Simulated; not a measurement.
Crystals of the NiAs type and one family of elements, relaxed and computed with HSE06 in a plane-wave PAW code. Which ion takes which site is not the same throughout: in MgO and BeS the metal sits on the Ni site, while SrO is of the anti-NiAs type, with O on the Ni site and Sr on the As site.

| crystal | V (Å³/atom) | B₀ by P(V) fit (GPa) |
|---|---|---|
| MgO | 9.40 | 162 |
| BeS | 12.19 | 117 |
| SrO | 16.85 | ? |
| BaO | 20.42 | 73.6 |
| MgTe | 26.10 | 50.6 |

Q: Fit a straight line to ln B₀ against ln V and predict the withheld value.

A: Least squares on the 4 shown rows: ln B₀ = -1.09 × ln V + (7.521), with a scatter of 4.3 %. For SrO this gives 85.0. The run itself gave 88.7, a miss of 4.2 % of that.

Built on a structure type that need not be the filed one of that space group: MgO, NiAs type; MgTe, NiAs type. Not the usual ambient phase: MgO, NiAs type; BeS, NiAs type; SrO, NiAs type; BaO, NiAs type. Standing as an ambient phase not checked: MgTe, NiAs type. All cells were relaxed under the symmetry of their starts (and spin orders); stability against distortions was not tested throughout. Spin–orbit coupling is left out wherever it is not named.

Potentials: the later of the program's two PAW sets.
